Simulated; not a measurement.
The relaxed structure here is a generated cell of TiPd: the first start was made by placing the elements on the sites of a structure type, and the end was not matched to a known phase here, so it may be hypothetical.

A relaxed structure of TiPd. All values below come from PBEsol (plane waves to 420 eV, PAW, scalar-relativistic).

```cif
data_Pd2Ti2
_chemical_formula_sum 'Pd2 Ti2'
_space_group_name_H-M_alt 'P 1'
_space_group_IT_number 1
_cell_length_a 4.30722
_cell_length_b 4.30722
_cell_length_c 5.06024
_cell_angle_alpha 90.000
_cell_angle_beta 90.000
_cell_angle_gamma 120.000
loop_
_space_group_symop_operation_xyz
  'x, y, z'
loop_
_atom_site_label
_atom_site_type_symbol
_atom_site_fract_x
_atom_site_fract_y
_atom_site_fract_z
_atom_site_occupancy
Pd1 Pd 0.33333 0.66667 0.25000 1
Pd2 Pd 0.66667 0.33333 0.75000 1
Ti1 Ti 0.33333 0.66667 0.75000 1
Ti2 Ti 0.66667 0.33333 0.25000 1
```

Q: Find the space group and the Wyckoff positions (tolerance 0.01 Å).

A: Space group P6₃/mmc (No. 194); a = 4.3072 Å, b = 4.3072 Å, c = 5.0602 Å, α = 90.00°, β = 90.00°, γ = 120.00°

| atom | site | symmetry | x | y | z |
|---|---|---|---|---|---|
| Pd | 2c | -6m2 | 0.3333 | 0.6667 | 0.2500 |
| Ti | 2d | -6m2 | 0.6667 | 0.3333 | 0.2500 |

Q: Give the shortest distances between elements (the closest pairs, up to four, under 3.6 Å).

A: Pd–Ti 2.49 Å; Pd–Pd 3.55 Å; Ti–Ti 3.55 Å.

The volume per atom comes out as 20.33 Å³ and the band gap is no gap (metallic). The density of states at the Fermi level is about 1.2 states/eV/atom (0.05 eV Fermi–Dirac broadening, 13×13×9 k-mesh).

The run was done without spin polarisation, so magnetism was not tested.

The run could not lose the symmetry of its start, so the end can be a saddle point.

All atoms sit on sites fixed by symmetry, so only the cell could relax.
